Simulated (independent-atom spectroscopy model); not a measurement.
**X-ray reflectivity of InSb / InP**

Model calculation of the specular X-ray reflectivity by Parratt recursion with Névot-Croce roughness and Henke factors; no beam divergence or background; θ is the grazing angle of incidence, not 2θ. Photon energy 17479.3 eV; layers from the top.

```tsv
layer	density (g/cm³)	thickness (nm)	roughness of its top (nm)
InSb	5.06	10.8	0.16
InP	4.81	substrate	0.83
```

(θ (°), log₁₀ R): (0.090, -0.02), (0.130, -0.07), (0.170, -1.17), (0.210, -1.72), (0.250, -2.11), (0.290, -2.40), (0.330, -2.65), (0.370, -2.88), (0.410, -3.08), (0.450, -3.25), (0.490, -3.40), (0.530, -3.55), (0.570, -3.69), (0.610, -3.81), (0.650, -3.93), (0.690, -4.04), (0.730, -4.15), (0.770, -4.25), (0.810, -4.34), (0.850, -4.44), (0.890, -4.52), (0.930, -4.61), (0.970, -4.69), (1.010, -4.77), (1.050, -4.85), (1.090, -4.92), (1.130, -4.99), (1.170, -5.07), (1.210, -5.13), (1.250, -5.20), (1.290, -5.27), (1.330, -5.33), (1.370, -5.39), (1.410, -5.46), (1.450, -5.52), (1.490, -5.58), (1.530, -5.64), (1.570, -5.70), (1.610, -5.75), (1.650, -5.81)

The reflectivity stays below one half from 0.17° on. Away from its ends the grid shows no minima deeper than 0.02 in log₁₀ R, and log₁₀ R is -5.8 at 1.65°.
